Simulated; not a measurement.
Data sheet: TaAl (DFT)

TaAl:
```
TaAl
1.0
    2.80712     0.00000     0.00000
    0.00000     2.80712     0.00000
    0.00000     0.00000     4.15543
Ta Al
1 1
Cartesian
  0.00000   0.00000   0.00000
  1.40356   1.40356   2.07772
```

Space group P4/mmm (No. 123), L1₀ or tetragonal B2; conventional cell a = b = 2.8071 Å, c = 4.1554 Å, α = β = γ = 90.00°.

Method: PBEsol in a plane-wave PAW code. Geometry: relaxed at this level of theory. Other levels are named where they apply.

**Cell and energy**

```json
{
 "volume_per_atom": "16.37 Å³",
 "density": "10.54 g/cm³",
 "Formation energy from the elements (no fitted shifts)": "-0.22 eV/atom"
}
```

**Electronic structure**

```json
{
 "electronic_character": "metallic (no gap)",
 "Density of states at the Fermi level": "0.26 states/eV per atom (mean over ±0.08 eV)",
 "Gap with spin–orbit coupling": "none (metallic)"
}
```

**Mechanics**

```json
{
 "Bulk modulus (Birch–Murnaghan fit)": "165 GPa",
 "Pressure derivative B′": "4.0"
}
```

**Phonons**

```json
{
 "highest_zone_centre_frequency": "304 cm⁻¹",
 "zone_centre_stability": "no imaginary mode at Γ"
}
```

The start of the workflow was typed in or built on a structure type; neither database checked (COD, Materials Project) lists it. Its standing as an ambient phase is unchecked. The cell was relaxed with PBEsol under the symmetry of its start. No spin polarisation was allowed. As this level gives no gap, phonon frequencies hold no LO–TO term and depend on the k-mesh and smearing (Fermi–Dirac, 0.1 eV here). Axis ratios of metals converge slowly with the k-mesh, so a and c are less sure than the volume. The references are the lowest solids computed at this level, not always the standard phases. Spin–orbit coupling is left out wherever it is not named.

Potentials: the earlier of the program's two PAW sets. The files were generated under PBE; for other functionals the program regenerates the frozen cores, and for LDA and PBEsol the local potential too.
